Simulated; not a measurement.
**Is this TaAl2 stable against decomposition?**

The calculation used an electronic-structure code, DFT PBE, scalar-relativistic, plane waves, PAW. Settings: cutoff 420 eV, Γ-centred meshes spaced at most about 0.3 Å⁻¹, and about 0.25 Å⁻¹ or finer for metals (2π included), Gaussian smearing. No spin polarisation.

The zero of energy is the elements' standard structures at the same level; no fitted shifts are applied.

All energies are static (0 K, no zero-point motion). Spin–orbit coupling, which can matter for Ta, is left out.

The competitors are the elements and 2 reference phases of this chemical system (from databases or known types: Ta2Al, TaAl3), relaxed at the same level; other known phases may be missing.

The candidate was reached from: Cr2As type (P4/nmm).

```
Ta Al
1.0
     3.80800    0.00000    0.00000
     0.00000    3.80800    0.00000
     0.00000    0.00000    6.86096
Ta Al
2 4
Cartesian
  1.9040 0.0000 2.2236
  0.0000 1.9040 4.6373
  0.0000 0.0000 0.0000
  1.9040 1.9040 0.0000
  1.9040 0.0000 4.8842
  0.0000 1.9040 1.9768
```

**Question.** Is it stable, and against what?

**Answer.** Not stable. Its formation energy is -0.029 eV/atom. The lowest competing mixture at this composition is this:

```json
{"phase": "TaAl3", "space group": "I4/mmm (No. 139)", "source": "COD", "share of atoms": "0.8000", "ΔE_f (eV/atom)": "-0.314"}
{"phase": "Ta2Al", "space group": "P4_2/mnm (No. 136)", "source": "Materials Project", "share of atoms": "0.2000", "ΔE_f (eV/atom)": "-0.249"}
```

The mixture lies at -0.301 eV/atom, and the candidate lies 0.27 eV/atom above it. The candidate matches no cell in the subsets of the Crystallography Open Database and the Materials Project at hand. A phase this far over the hull is unlikely to be made. It has the Cu2Sb type.
